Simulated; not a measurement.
A slice through hypothetical GaSb (rock salt). The slice is one period of a {100} plane (indices of the conventional cell) through atoms, with edges u (4.04 Å) and v (4.04 Å, at 90° to u); positions are given as fractions (u, v).

Level of theory: PBE-D3(BJ) (plane waves to 420 eV, PAW, scalar-relativistic). k mesh 14×14×14. Near the nuclei the fields are pseudised (PAW); where an atom keeps semicore shells as valence, they peak there. GaSb was placed on a Pnma prototype and relaxed into rock salt; in this space group it isn't among the measured cells at hand, so it is a hypothetical phase, unless it forms under other conditions; the measured ambient cells at hand have space group No. 216. GaSb was relaxed with its symmetry unable to fall. Spin-orbit coupling is left out, though Sb is heavy. The relaxation of GaSb began in Pnma and ended in this group.

```
|8877665533221111000000000011112233556677|
|7766554433221111000000000011112233445566|
|5555443322221111000000000011112222334455|
|3333332222221111111111111111112222223333|
|2222222222111111111122111111111122222222|
|1111111111111122222233222222111111111111|
|1111111111112222334444443322221111111111|
|0000000011112233556677665533221111000000|
|0000000011112244668899886644221111000000|
|0000000011223344779999997744332211000000|
|0000000011112244668899886644221111000000|
|0000000011112233556677665533221111000000|
|1111111111112222334444443322221111111111|
|1111111111111122222233222222111111111111|
|2222222222111111111122111111111122222222|
|3333332222221111111111111111112222223333|
|5555443322221111000000000011112222334455|
|7766554433221111000000000011112233445566|
|8877665533221111000000000011112233556677|
|8888775533221111000000000011112233557788|
```
Scale: ten equal steps from -1.05 (start of '0') to 1.72 (end of '9'), in the order '0123456789'. Values: log₁₀ of the valence density in e/Å³. The map has 20 points along u (two characters each, u = 0 at the left) and 20 along v (v = 0 in the bottom row). The scale is logarithmic, as a density can span decades between atoms and voids.

Q: Where are the atoms on this slice, and which are they?

A: Ga at (0.50, 0.50); Sb at (0.00, 0.00).
